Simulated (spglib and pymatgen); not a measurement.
## HfTe2 in P-3m1

Space group P-3m1 (No. 164); a = b = 3.992 Å, c = 7.032 Å, α = β = 90.00°, γ = 120.00°

```csv
atom,site,symmetry,x,y,z
Hf,1a,-3m.,0.0000,0.0000,0.0000
Te,2d,3m.,0.3333,0.6667,0.2473
```

Question: Do the factor-group analysis of the Γ-point phonons.

Answer: Point group -3m, 3 atoms in the primitive cell, 9 modes. Γ = A1g + Eg + 2A2u + 2Eu. Acoustic: A2u + Eu. IR active: A2u + Eu. Raman active: A1g + Eg. Silent: none. (Labels as in phonopy's character tables, standard setting.)

Coordinates from mp-32887 of the Materials Project (computed, not measured). Analysis: spglib and pymatgen, 0.01 Å.
